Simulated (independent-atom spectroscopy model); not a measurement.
Calculated thin-foil intensities (RBEB ionisation, xraylib yields and rates) for an ideal detector. Only a fixed set of main lines is modelled (Kα, Kβ; from Sc Lℓ, Lη, Lα, Lβ1-4,6,15, Lγ1-3; from Gd Mα and Mβ, which are rough), and Siegbahn partners within 80 eV are merged at their weighted mean. Lines under 0.5 % are left out. Conditions: 100 keV beam, spectrum up to 10 keV.

**Question.** Every element of the compound shows at least one peak. Which elements are present, and in what ratio?

```
energy (keV)  relative intensity
       0.884                 5.6
       0.907                 2.0
       1.012               100.0
       1.035                38.9
       1.107                 5.2
       1.979                28.7
       2.052                11.1
       8.041                0.75
       8.631                80.7
       9.167                15.5
       9.572                11.0
```

In this model the signal per atom, relative to the largest, is 0.634 for the peak at 1.012, 1.00 for the peak at 1.979.

**Answer.** Zn₁₁Ir₂. Assignments: 0.884 Zn Lℓ, 0.907 Zn Lη, 1.012 Zn Lα1,2, 1.035 Zn Lβ1, 1.107 Zn Lβ3,4, 1.979 Ir Mα1,2, 2.052 Ir Mβ, 8.041 Ir Lℓ, 8.631 Zn Kα1,2, 9.167 Ir Lα1,2, 9.572 Zn Kβ1,3. Intensity over signal per atom gives Zn 100.0/0.634 ≈ 160, Ir 28.7/1.00 ≈ 29, in the ratio 11 : 2.
